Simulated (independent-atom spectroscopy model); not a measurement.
Ion backscattering of CoP₂

Material: CoP₂, density 5.111 g/cm³ (from a cell in the Crystallography Open Database). Calculated for a thin film: kinematic factor at the mean atomic weight, Rutherford cross section in the laboratory frame with L'Ecuyer screening, area = atoms × cross section. Energy loss, isotope splitting and nuclear resonances are left out, resolution is ideal, and atoms about as light as the ion give no peak.

Input settings:

```yaml
task: "rbs"
elements: ["Co", "P"]
counts: [1, 2]
density: 5.111   # g/cm^3
ion: "He"
ion_energy: 2.0   # MeV
scattering_angle: 150   # deg
```

Conditions: 2 MeV ⁴He ions, scattering angle 150°.

```csv
energy (keV),assignment,relative intensity,kinematic factor,cross section (b/sr)
1231,P,60.6,0.6156,0.325
1552,Co,100.0,0.7758,1.07
```

Question: How do the shares of the listed intensity compare with the atomic fractions?

Answer: Co: 62.3 % of the intensity, 33.3 % of the atoms; P: 37.7 % of the intensity, 66.7 % of the atoms. The Rutherford cross section grows roughly as Z².
